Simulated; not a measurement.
ZnO (rock salt, Fm-3m), DFT-PBEsol with PAW potentials, all energies at zero smearing, with the estimated change up to a 700 eV cutoff added, with one set of potentials and settings (totals compare only within such a set). Cell of 2 atoms (1 Zn, 1 O): -3841.920 eV.

| element | reference phase | E (eV/atom) |
|---|---|---|
| Zn | P6_3/mmc, 2 atoms in the cell | -3280.9105 |
| O | C2/m, 4 atoms in the cell, spin-polarised | -558.3609 |

Formation energy per atom, worked out: (-3841.920 − 1×(-3280.9105) − 1×(-558.3609))/2 = -1.324 eV/atom (-128 kJ per mol of atoms), at 0 K, without zero-point energy or fitted corrections.

This is a known high-pressure phase of the composition, computed here at zero pressure and temperature. The cell was relaxed with PBEsol under the symmetry of its start; its stability against distortions is not shown here. The references are the lowest solids computed at this level, not always the standard phases (solids in place of the gases).

Potentials: the earlier of the program's two PAW sets. The files were generated under PBE; for other functionals the program regenerates the frozen cores, and for LDA and PBEsol the local potential too.
